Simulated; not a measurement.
**SnO2 with nitrogen replacing O: gradients before and after relaxing the atoms**

Start: a supercell of SnO2 (rutile type, P4_2/mnm) built from a refined structure from the COD, with all atoms left at the host's positions.

```
CELL_PARAMETERS angstrom
-4.73800 4.73800 3.18650
4.73800 -4.73800 3.18650
4.73800 4.73800 -3.18650
ATOMIC_POSITIONS crystal
Sn 0.00000 0.00000 0.00000
Sn 0.50000 0.50000 0.00000
Sn 0.50000 0.00000 0.50000
Sn 0.00000 0.50000 0.50000
Sn 0.50000 0.50000 0.50000
Sn 0.00000 0.00000 0.50000
Sn 0.00000 0.50000 0.00000
Sn 0.50000 0.00000 0.00000
N 0.15355 0.15355 0.30710
O 0.65355 0.65355 0.30710
O 0.65355 0.15355 0.80710
O 0.15355 0.65355 0.80710
O 0.65355 0.34645 0.50000
O 0.15355 0.84645 0.50000
O 0.15355 0.34645 0.00000
O 0.65355 0.84645 0.00000
O 0.34645 0.34645 0.69290
O 0.84645 0.84645 0.69290
O 0.84645 0.34645 0.19290
O 0.34645 0.84645 0.19290
O 0.34645 0.65355 0.50000
O 0.84645 0.15355 0.50000
O 0.84645 0.65355 0.00000
O 0.34645 0.15355 0.00000
```

Atom numbers follow the list; atoms alike are taken as one site, whose name carries the number of the first.

Method: Kohn–Sham DFT, PBE, plane waves and PAW, scalar-relativistic, collinear spin, 420 eV cutoff, Γ-centred 4×4×4 k-points, Fermi–Dirac smearing 0.01 eV. Start moments as typed (μB): 1 on each N, none on the rest.

The largest force at the start is 0.85 eV/Å. Relaxing the ions at fixed cell moves them by 0.041 Å at most (atom 17, O) and 0.020 Å rms.

```json
{"site": "Sn1", "atom": "1", "moved (Å)": "0.038", "first shell before": "5 O at 2.05–2.06 Å, 1 N at 2.06 Å", "first shell after": "5 O at 2.02–2.07 Å, 1 N at 2.06 Å", "V_zz before (10²¹ V/m²)": "9.01", "η before": "0.47"}
{"site": "Sn2", "atom": "2", "moved (Å)": "0.021", "first shell before": "6 O at 2.05–2.06 Å", "first shell after": "6 O at 2.04–2.06 Å", "V_zz before (10²¹ V/m²)": "5.85", "η before": "0.77"}
{"site": "Sn3", "atom": "3", "moved (Å)": "0.010", "first shell before": "6 O at 2.05–2.06 Å", "first shell after": "6 O at 2.04–2.06 Å", "V_zz before (10²¹ V/m²)": "-5.74", "η before": "0.91"}
{"site": "Sn5", "atom": "5", "moved (Å)": "0.015", "first shell before": "5 O at 2.05–2.06 Å, 1 N at 2.05 Å", "first shell after": "5 O at 2.04–2.07 Å, 1 N at 2.08 Å", "V_zz before (10²¹ V/m²)": "-9.56", "η before": "0.02"}
{"site": "Sn7", "atom": "7", "moved (Å)": "0.001", "first shell before": "6 O at 2.05–2.06 Å", "first shell after": "6 O at 2.04–2.06 Å", "V_zz before (10²¹ V/m²)": "5.54", "η before": "0.95"}
{"site": "N", "atom": "9", "moved (Å)": "0.033", "first shell before": "3 Sn at 2.05–2.06 Å", "first shell after": "3 Sn at 2.06–2.08 Å", "V_zz before (10²¹ V/m²)": "7.67", "η before": "0.06"}
{"site": "O13", "atom": "13", "moved (Å)": "0.011", "first shell before": "3 Sn at 2.05–2.06 Å", "first shell after": "3 Sn at 2.05–2.06 Å", "V_zz before (10²¹ V/m²)": "-10.08", "η before": "0.04"}
{"site": "O15", "atom": "15", "moved (Å)": "0.024", "first shell before": "3 Sn at 2.05–2.06 Å", "first shell after": "3 Sn at 2.04–2.07 Å", "V_zz before (10²¹ V/m²)": "-10.03", "η before": "0.13"}
{"site": "O17", "atom": "17", "moved (Å)": "0.041", "first shell before": "3 Sn at 2.05–2.06 Å", "first shell after": "3 Sn at 2.04–2.07 Å", "V_zz before (10²¹ V/m²)": "-9.28", "η before": "0.03"}
{"site": "O18", "atom": "18", "moved (Å)": "0.003", "first shell before": "3 Sn at 2.05–2.06 Å", "first shell after": "3 Sn at 2.02–2.04 Å", "V_zz before (10²¹ V/m²)": "-10.32", "η before": "0.10"}
```

(1) What are V_zz and η after the relaxation?

## Answers

(1) 

```csv
site,atom,V_zz after,η after,change of V_zz
Sn1,1,9.66,0.88,+0.65
Sn2,2,6.17,0.08,+0.32
Sn3,3,6.00,0.51,–
Sn5,5,-7.79,0.34,+1.77
Sn7,7,6.12,0.24,+0.58
N,9,7.56,0.16,-0.11
O13,13,-10.21,0.09,-0.13
O15,15,-10.15,0.19,-0.12
O17,17,-9.73,0.08,-0.45
O18,18,-10.31,0.14,+0.01
```

The largest change of V_zz along a kept axis is on Sn5, from -9.56 to -7.79. In per cent, |V_zz| changes by -18 to +11 on Sn, -2 on N, 0 to +5 on O (all sites that start above 0.5, bar those whose gradient vanishes or changes sign or whose main axis turns by over 40°). Where |V_zz| stays above 0.1 and the axes keep their order, η moves most on Sn7, from 0.95 to 0.24. On Sn3 the largest principal value lies along another axis in the second run, so the two V_zz can't be compared directly. The table leaves out 3 of the 13 sites, with |V_zz| up to 10.58; their tensors move by 0.34 at most along any direction. The statements above cover all sites. The host's own positions weren't relaxed first, so part of the change far from the defect can be the host's relaxation.

The defect repeats with the cell of 24 atoms, so it feels its images: sites between two images don't show the values beside a lone defect, and zeros or small values of η there can come from the images' arrangement. O and Sn carry a gradient in the pure host already, so the values there aren't the defect's effect alone. Without spin–orbit coupling (the program notes it for Sn) the gradients can shift by some per cent, and by up to a factor of two, as the program warns. The cell keeps the host's lattice, where the PBE pressure is 13 GPa.
Before: The neighbours have not yet relaxed around the defect (largest force 0.85 eV/Å), so a real crystal will differ.
After: The relaxation keeps the site symmetry mm2 of the start, so the impurity can move only along its axis; a start off the site could end lower.

Time and hardware: of two timed runs behind this (inputs of 24 atoms), the shorter needed 68 s of wall time and the longer 2.6 min, on 4 threads of Arm Neoverse V2. Launch command: `dft run input.yaml --threads 4 --pin off --max-ram 8192MiB --backend cpu --events-out ev --progress --plain --runs-dir out`. The machines were shared with other jobs. The program was a development build.
